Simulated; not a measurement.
The relaxed structure here is a generated cell of Ge(SbTe2)2: the first start was made by a random draw of sites in a space group, and the end was not matched to a known phase here, so it may be hypothetical.

One stationary structure of Ge(SbTe₂)₂. Space group I4/mmm (No. 139). Computed with r2SCAN (plane waves to 500 eV, PAW, scalar-relativistic).

Space group I4/mmm (No. 139); a = 6.121 Å, b = 6.121 Å, c = 12.076 Å, α = 90.00°, β = 90.00°, γ = 90.00°

| atom | site | symmetry | x | y | z |
|---|---|---|---|---|---|
| Ge | 2a | 4/mmm | 0.0000 | 0.0000 | 0.0000 |
| Sb | 4e | 4mm | 0.0000 | 0.0000 | 0.2335 |
| Te | 4c | mmm. | 0.0000 | 0.5000 | 0.0000 |
| Te | 4d | -4m2 | 0.0000 | 0.5000 | 0.2500 |
(The calculation used a cell of 7 atoms; values per cell refer to that cell.)

* **Volume per atom**: 32.32 Å³
* **Band gap**: zero (metallic)
* **Density of states at the Fermi level**: about 0.69 states/eV/atom (0.05 eV Fermi–Dirac broadening, 11×11×11 k-mesh)
* **Shortest distances**: Ge–Sb 2.82 Å; Te–Te 3.02 Å; Ge–Te 3.06 Å; Sb–Te 3.07 Å
* **k-mesh**: 11×11×11

Band energies at high-symmetry points (eV from the Fermi level; labels of this space group; no spin-orbit coupling), from −5 eV up to 4.7 eV:

| point | energies |
|---|---|
| Γ | -4.49 -4.49 -3.40 -3.40 -1.79 -1.32 -0.79 -0.57 -0.57 0.37 2.87 3.10 3.22 3.22 |
| X | -3.29 -2.74 -2.57 -2.20 -1.74 -1.30 -1.30 -1.05 -0.98 -0.84 -0.72 -0.70 -0.27 0.19 0.22 0.88 1.25 1.48 3.51 4.06 |
| P | -4.11 -4.11 -3.65 -2.48 -2.35 -1.84 -1.66 -1.04 -1.04 -0.70 -0.68 -0.64 -0.64 -0.03 0.10 0.55 1.35 1.35 1.94 1.94 4.45 |
| N | -4.51 -4.15 -3.22 -2.87 -2.31 -1.91 -1.27 -1.04 -0.52 -0.05 0.21 0.54 1.61 1.91 2.12 3.68 3.84 |
| M | -3.92 -3.92 -3.29 -3.29 -2.94 -2.59 -0.86 -0.86 -0.84 1.33 2.56 2.56 3.23 4.14 4.14 4.28 4.50 4.50 |
| S | -4.65 -3.86 -3.24 -2.99 -2.19 -1.60 -1.44 -1.20 -0.82 -0.81 -0.07 0.79 1.36 2.94 3.05 3.88 4.06 4.36 4.45 |
| S0 | -4.65 -3.86 -3.24 -2.99 -2.19 -1.60 -1.44 -1.20 -0.82 -0.81 -0.07 0.79 1.36 2.94 3.05 3.88 4.06 4.36 4.45 |
| R | -3.66 -3.33 -3.28 -2.71 -2.15 -1.83 -1.80 -1.40 -0.92 -0.72 -0.18 0.02 0.33 0.43 0.60 0.96 2.46 2.60 3.65 4.09 |

No spin polarisation in the result.

The run could not lose the symmetry of its start: the end is stationary, and may be a saddle point rather than a minimum.
